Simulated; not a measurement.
A run. Input:

Input:
```yaml
crystal:
  lattice:
    - [3.1472239743, 0.0, 0.0]
    - [-1.5736119871, 2.7255759131, 0.0]
    - [0.0, 0.0, 7.3820258678]
  atoms:
    - { symbol: Pr, position: [0.0, 0.7921677962, 0.8333333333] }
    - { symbol: Pr, position: [0.2078322038, 0.2078322038, 0.5] }
    - { symbol: Pr, position: [0.7921677962, 0.0, 0.1666666667] }
kpoints:
  mp_grid: { grid: [15, 15, 6] }
basis: { xc_grid: 2 }
hamiltonian:
  xc: lda
  pseudopotentials: { kind: paw }
magnetization: { spin_polarized: true }
scf:
  occupations: { method: gaussian, width: 0.1 }
relax:
  f_tol: 0.01
  max_steps: 60
  cell: { stress_tol: 0.008 }
output: { eigenvalues: true, populations: true }
```

Output (shortened):

```
Pr: projections on atomic orbitals take those of the free atom [Kr 4d10] 4f3 5s2 5p6 5d0 6s2, of charge +0.00 (hamiltonian.pseudopotentials.projection_atoms) …
Pseudopotential: Pr, paw, valence charge 13
Functional definition: SPW92
Crystal: 3 atoms, lattice volume = 63.323 Å³
Basis set: ecut = 420 eV, 1249 PW (Γ), exchange–correlation on 48×48×100 points (8 copies of the dense FFT grid, shifted against one another)
Bands: 45, of which v1, the nominal top of the filled ones, is band 20 counted from 1 (19 counted from 0)
Symmetry: 6 space group operations
Space group: P3221 (ITA 154), of the structure as read, at distance tolerance 4.0e-5 Å
k-points: 146 of 1350 (time reversal used)
Mixer restart at iter 1: flushing history
spin=Collinear: Kerker preconditioning applied to the charge; magnetization (m = ρ↑ − ρ↓) channel mixes plain (no charge-response kernel on spin).
SCF 1 converged in 11 iterations: F = -20256.514075 eV  dr2 = 3.51e-9
relax step   1: F+E_penalty+E_count = -20256.51407540 eV  Δ(F+E_penalty+E_count) = +0.000e0 eV  max|allowed force component| = 1.781e-3 eV/Å  Δτ_max = 0.0000 Å  P = -0.044 GPa  Ω = 63.323 Å³  (11 SCF iters, dr2 threshold 1.00e-7 eV, accepted)
Crystal: 3 atoms, lattice volume = 63.227 Å³
Basis set: ecut = 420 eV, 1237 PW (Γ), exchange–correlation on 48×48×100 points (8 copies of the dense FFT grid, shifted against one another)
Starting moments: ...; this step starts from the density that it was given
spin=Collinear: Kerker preconditioning applied to the charge; magnetization (m = ρ↑ − ρ↓) channel mixes plain (no charge-response kernel on spin).
SCF 2 converged in 8 iterations: F = -20256.514141 eV  dr2 = 9.38e-10
relax step   2: F+E_penalty+E_count = -20256.51414057 eV  Δ(F+E_penalty+E_count) = -6.517e-5 eV  max|allowed force component| = 2.514e-3 eV/Å  Δτ_max = 0.0022 Å  P = +0.035 GPa  Ω = 63.227 Å³  energy of the carried Pulay correction = +6.251e-5 eV  (8 SCF …
Crystal: 3 atoms, lattice volume = 63.273 Å³
spin=Collinear: Kerker preconditioning applied to the charge; magnetization (m = ρ↑ − ρ↓) channel mixes plain (no charge-response kernel on spin).
SCF 3 converged in 8 iterations: F = -20256.514120 eV  dr2 = 5.11e-10
relax step   3: F+E_penalty+E_count = -20256.51412001 eV  Δ(F+E_penalty+E_count) = +2.056e-5 eV  max|allowed force component| = 2.923e-4 eV/Å  Δτ_max = 0.0011 Å  P = -0.002 GPa  Ω = 63.273 Å³  energy of the carried Pulay correction = +3.249e-5 eV  (8 SCF …
Crystal: 3 atoms, lattice volume = 63.273 Å³
spin=Collinear: Kerker preconditioning applied to the charge; magnetization (m = ρ↑ − ρ↓) channel mixes plain (no charge-response kernel on spin).
SCF 4 converged in 7 iterations: F = -20256.514089 eV  dr2 = 1.24e-14
relax step   4: F+E_penalty+E_count = -20256.51408897 eV  Δ(F+E_penalty+E_count) = +3.105e-5 eV  max|allowed force component| = 2.864e-4 eV/Å  Δτ_max = 0.0000 Å  P = -0.002 GPa  Ω = 63.273 Å³  stress off target by 7.64e-3 GPa  SCF on the basis re-selected at …
the relaxation's final electronic state is not compared with the one that a single-point calculation of its input finds at the relaxed geometry …
SCF converged after 7 iterations
Stability not checked: this state was not tested for a lower state beside it, because too few of the mixer's solves of this state at the end of the SCF gave a …
Magnetization: 5.0698 μB (22.0349 up, 16.9651 down)
Absolute magnetization: 5.0698 μB (∫|ρ↑−ρ↓|, with the PAW one-centre terms)
Spin contamination: 0.0410 ħ² per cell (⟨S²⟩ above its minimum at these occupations)
Per-site moments (μB) at R_I (Å): [(1.517599270601533, 1.1172980028427402), (1.5175992706015342, 1.11729800284274), (1.5175992706015349, 1.11729800284274)]
Free energy (F): -20256.514089 eV
Harris-Foulkes:  -20256.514089 eV  (|F-HF|=3.64e-12)
Internal energy: -20256.441225 eV  (E = F + TS)
E sigma→0 (E₀):  -20256.477657 eV
Entropy (-TS):   -0.072864 eV (-24.288 meV/atom)
Fermi energy:    19.994965 eV
--- Per-component energies (eV) ---
  E_band       = 241.007965
  E_kinetic    = 1076.219819
  E_local      = -1059.347361  (includes V_loc(G=0)·N_el)
  E_nonlocal   = 184.572960
  E_hartree    = 403.852639
  E_xc         = -683.402339
  E_vxc        = -758.264659  (∫ρ·V_xc dr)
  E_paw        = -16383.064749  (= ΣΔE_a)
  E_vpaw       = -9.878067  (= ΣTr[D̂ρ^β])
  E_aug_tail   =  0.000000  (compensation charges beyond the density's cutoff)
  E_ewald      = -3796.983671
  E_core_change = 1.711478  (= ΣΔE_core)
  E_smearing   = -0.072864  (= −TS)
  E_closure    = 0.000000  (closes the sum)
  Σ components = -20256.514089   (vs F -20256.514089, Δ=0.00e0)
--- Forces (eV/Å), atoms counted from 1 ---
  atom   1  Pr    -0.00014322     0.00024807     0.00000000
  atom   2  Pr    -0.00014322    -0.00024807     0.00000000
  atom   3  Pr     0.00028645     0.00000000     0.00000000
  max |Σ_I F_I| component: 1.30e-16 eV/Å
--- Stress (GPa, compression-positive) ---
        0.000816       0.000000       0.000000
        0.000000       0.000816       0.000000
        0.000000       0.000000      -0.007638
  P = ⅓ Tr σ = -0.0020 GPa (-0.020 kbar)
--- Band table (eV; the first three rows and the last of 292) ---
  k-point 0 ↑: bands = ["-16.6214", "-15.6436", "-15.6436", "0.3631", "0.3631", "3.4686", "3.7239", "3.7239", "3.9797", "4.0615", "4.0615", "5.1254", "17.4716", "17.9658", "17.9658", "19.3281", "19.4517", "19.4517", "19.6406", "19.6406", "19.6716", "19.8906", …
  k-point 1 ↑: bands = ["-16.5863", "-15.8777", "-15.4414", "-0.2850", "1.1782", "3.4473", "3.6739", "3.7843", "3.9640", "4.0216", "4.1043", "4.9394", "17.5907", "17.9744", "17.9804", "19.2999", "19.4125", "19.4934", "19.5650", "19.6602", "19.6977", …
  k-point 2 ↑: bands = ["-16.4835", "-16.1124", "-15.3033", "-0.7015", "2.0667", "3.3217", "3.6415", "3.8376", "3.9202", "4.0231", "4.1347", "4.5002", "17.8310", "17.9972", "18.0031", "19.2832", "19.3832", "19.4585", "19.5447", "19.6299", "19.7358", …
  k-point 145 ↓: bands = ["-14.8690", "-14.8690", "-14.1533", "0.6117", "1.2969", "1.2969", "2.1846", "2.2378", "2.5373", "2.5373", "4.4974", "4.4974", "18.2824", "18.2824", "19.9840", "20.1758", "20.1758", "20.4245", "20.7357", "20.7357", "20.7461", …
--- Relaxed structure (3 steps of the walk, 3 accepted, 1 SCFs on fresh bases) ---
  F+E_penalty+E_count = -20256.51408897 eV   max|allowed force component| = 2.864e-4 eV/Å   (the final SCF, on the basis selected at the relaxed cell)
  cell:  # Å, volume = 63.2726 Å³
    - [3.146745792507664, -2.886313406703107e-11, 0.0]
    - [-1.5733728962288358, 2.725161795577865, 0.0]
    - [0.0, 0.0, 7.378397760924981]
  atoms:
    - { symbol: Pr, position: [-5.551115123125783e-17, 0.7918102141775212, 0.8333333333333333] }
    - { symbol: Pr, position: [0.2081897858224786, 0.2081897858224786, 0.49999999999999994] }
    - { symbol: Pr, position: [0.7918102141775214, 0.0, 0.16666666666666669] }
--- Löwdin populations: 3 sites ---
  site symbol       q [e]    m [muB]
     0     Pr     12.9748     1.6836
     1     Pr     12.9748     1.6836
     2     Pr     12.9748     1.6836
  spilling = 0.001935 (of n_electrons = 39.000000)
```

Cost: roughly 6 core-minutes on shared cores.

Space group P3_221. The first step of the workflow began from a Materials Project structure, measured or hypothetical; the Crystallography Open Database copy checked does not list it. It is not the phase usual at ambient conditions (space group No. 194). The LDA relaxation kept the symmetry of its start; its stability against distortions is not shown here. The run started spin-polarised, from site moments left out of the input above, and ended ferromagnetic, the only order run, not a proven ground state. Caveat: open 4f shells can settle in a state that is not the lowest. No Hubbard U is applied: plain LDA lets the 4f electrons, localised in praseodymium at ambient pressure, take part in bonding, so the relaxed volume is far below that of the real metal at zero pressure. Spin–orbit coupling is left out wherever it is not named.

Potentials: the later of the program's two PAW sets.

The program is a plane-wave DFT code.
